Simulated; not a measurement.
CdGa$_{2}$Te$_{4}$ in space group I-4 (No. 82; Cd on 2a, Ga on 2d, Ga on 2b, Te on 8g), PBE (plane waves, PAW), all energies at zero smearing, with the estimated change up to a 700 eV cutoff added, with one set of potentials and settings (totals compare only within such a set). Cell of 7 atoms (1 Cd, 2 Ga, 4 Te): -43743.013 eV.

```tsv
element	reference phase	E (eV/atom)
Cd	P6_3/mmc, 2 atoms in the cell	-8254.4547
Ga	Cmce, 4 atoms in the cell	-3783.0209
Te	P3_221, 3 atoms in the cell	-6979.9590
```

Formation energy per atom, worked out: (-43743.013 − 1×(-8254.4547) − 2×(-3783.0209) − 4×(-6979.9590))/7 = -0.383 eV/atom (-37 kJ per mol of atoms), at 0 K, without zero-point energy or fitted corrections.

The workflow started from a Materials Project entry (that database holds measured and hypothetical structures alike); the Crystallography Open Database files this formula in space group No. 82, but the cells were not matched. Its standing as an ambient phase is unchecked. The cell was relaxed with PBE under the symmetry of its start; whether a distortion lowers the energy is not shown. The references are the lowest solids computed at this level, not always the standard phases. Spin–orbit coupling is left out wherever it is not named.

Potentials: the later of the program's two PAW sets.
